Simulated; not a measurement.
# Which starts lead to the lowest LuF cell?

Computed with DFT PBE, scalar-relativistic, plane waves, PAW. The screen uses 420 eV, coarse Γ-centred meshes (up to 0.6 Å⁻¹ on the start cell), Gaussian smearing of 0.2 eV, tolerances of 0.08 eV/Å and 0.8 GPa and 16 steps at most, with the symmetry of each start kept. No spin polarisation. Energies are free energies per atom, good to about 0.1 eV/atom between metallic cells, end volumes are rough, and groups of ends are read at 0.1 Å.

The candidates are structure types from databases with the species swapped, cells proposed by chemical analogy and random cells on Wyckoff sites, with guessed sizes.

| # | made from | sites | V start (Å³/atom) |
| --- | --- | --- | --- |
| 1 | random sites (C2/m) | Lu 2a; F 2b | 16.7 |
| 2 | random sites (Immm) | Lu 2b; F 2a | 20.3 |
| 3 | random sites (P-3m1) | Lu 2c, 1a; F 2d, 1b | 18.1 |
| 4 | random sites (P4/mmm) | Lu 2g; F 2f | 18.5 |
| 5 | proposed by analogy (F-43m) | Lu 4a; F 4d | 17.6 |
| 6 | random sites (P-6m2) | Lu 1a; F 1e | 19.9 |
| 7 | random sites (C2) | Lu 2b; F 2b | 19.3 |
| 8 | TbP cell (Fm-3m) | Lu 4b; F 4a | 17.6 |
| 9 | proposed by analogy (R-3m) | Lu 6c; F 6c | 18.0 |
| 10 | AgCl cell (P2_1/m) | Lu 2e; F 2e | 15.7 |
| 11 | random sites (P6/mmm) | Lu 1b; F 1a | 20.2 |
| 12 | random sites (I4/mmm) | Lu 2b; F 2a | 21.4 |
| 13 | CuS cell (F-43m) | Lu 4d; F 4a | 16.6 |
| 14 | GaSb cell (F-43m) | Lu 4a; F 4c | 20.9 |
| 15 | proposed by analogy (R-3m) | Lu 6c; F 6c | 18.0 |
| 16 | random sites (P-62m) | Lu 3g, 1b; F 3f, 1a | 19.2 |
| 17 | random sites (P4/mmm) | Lu 1d; F 1a | 19.7 |
| 18 | proposed by analogy (P6_3/mmc) | Lu 2a; F 2c | 16.7 |
| 19 | random sites (Pmmn) | Lu 2a, 2a; F 4e | 19.6 |
| 20 | DyEr cell (P-6m2) | Lu 1f; F 1c | 21.9 |
| 21 | random sites (Cm) | Lu 2a; F 2a | 20.2 |
| 22 | random sites (Pm-3m) | Lu 1a; F 1b | 20.6 |
| 23 | random sites (P3m1) | Lu 1a; F 1b | 16.9 |
| 24 | random sites (Fm-3m) | Lu 4a; F 4b | 16.7 |
| 25 | proposed by analogy (Fm-3m) | Lu 4a; F 4b | 16.7 |
| 26 | ZrTe cell (Pnma) | Lu 4c; F 4c | 16.5 |
| 27 | random sites (P2/m) | Lu 1g; F 1a | 18.0 |
| 28 | HgF cell (I4/mmm) | Lu 4e; F 4e | 16.6 |
| 29 | proposed by analogy (P-6m2) | Lu 1a; F 1d | 16.8 |

Task: Rank the ends, and say which starts fall together.

Result: The lowest end has space group Pmmn (No. 59) and 18.5 Å³/atom; only candidate 19 reaches it. The lowest start before relaxing, candidate 15, ends close behind. 1 other end lies within 0.1 eV/atom of it, so the top isn't resolved yet.

| # | E start (eV/atom) | E end (eV/atom) | end group | V end (Å³/atom) | finished | same end as |
| --- | --- | --- | --- | --- | --- | --- |
| 19 | 6.73 | 0.00 | Pmmn | 18.5 | yes | - |
| 15 | 0.11 | 0.09 | R-3m | 18.4 | yes | - |
| 9 | 0.15 | 0.12 | R-3m | 20.5 | yes | - |
| 11 | 0.33 | 0.14 | P6/mmm | 23.8 | yes | - |
| 16 | 8.47 | 0.17 | P6/mmm | 22.1 | stopped early | 11 |
| 10 | 0.84 | 0.20 | P2_1/m | 17.3 | yes | - |
| 27 | 0.65 | 0.26 | P2/m | 24.6 | stopped early | - |
| 21 | 1.74 | 0.26 | C2/m | 19.9 | stopped early | - |
| 7 | 0.58 | 0.32 | Amm2 | 21.7 | yes | - |
| 6 | 4.45 | 0.32 | P-6m2 | 21.6 | yes | 7 |
| 23 | 2.21 | 0.33 | P-6m2 | 22.1 | yes | 7 |
| 13 | 0.50 | 0.34 | F-43m | 19.8 | yes | - |
| 14 | 0.35 | 0.34 | F-43m | 19.9 | yes | 13 |
| 5 | 0.41 | 0.34 | F-43m | 19.7 | yes | 13 |
| 26 | 0.99 | 0.34 | Pnma | 22.1 | stopped early | - |
| 2 | 1.00 | 0.45 | Immm | 25.8 | yes | - |
| 3 | 1.27 | 0.46 | P-3m1 | 19.4 | yes | - |
| 1 | 1.09 | 0.48 | C2/m | 25.3 | yes | - |
| 4 | 0.52 | 0.49 | P4/mmm | 20.1 | yes | - |
| 28 | 0.96 | 0.50 | I4/mmm | 18.0 | yes | - |
| 18 | 0.97 | 0.61 | P6_3/mmc | 17.3 | yes | - |
| 20 | 1.03 | 0.62 | P-6m2 | 17.7 | yes | - |
| 29 | 0.69 | 0.62 | P-6m2 | 17.5 | yes | 20 |
| 12 | 0.85 | 0.65 | I4/mmm | 18.8 | yes | - |
| 8 | 0.74 | 0.74 | Fm-3m | 16.9 | yes | - |
| 24 | 0.74 | 0.74 | Fm-3m | 17.2 | yes | 8 |
| 25 | 0.74 | 0.74 | Fm-3m | 17.2 | yes | 8 |
| 17 | 1.20 | 1.16 | P4/mmm | 19.0 | yes | - |
| 22 | 1.22 | 1.20 | Pm-3m | 18.7 | yes | - |

Energies count from the lowest end; groups are read at 0.1 Å. Cells stopped early, at the step cap or the time limit, are upper bounds. Ends are matched loosely, so a merged end can be a slightly distorted copy, and ends listed apart can be strained forms of one structure.

A magnetic state wasn't ruled out in cells without spin, among them R-3m at 20.5 Å³/atom. The runs shown took about 74 CPU minutes on Intel(R) Xeon(R) Processor @ 2.50GHz (Skylake/Cascade Lake), a shared host. Some types were kept out of the candidates beforehand, so the set may lack a known form.
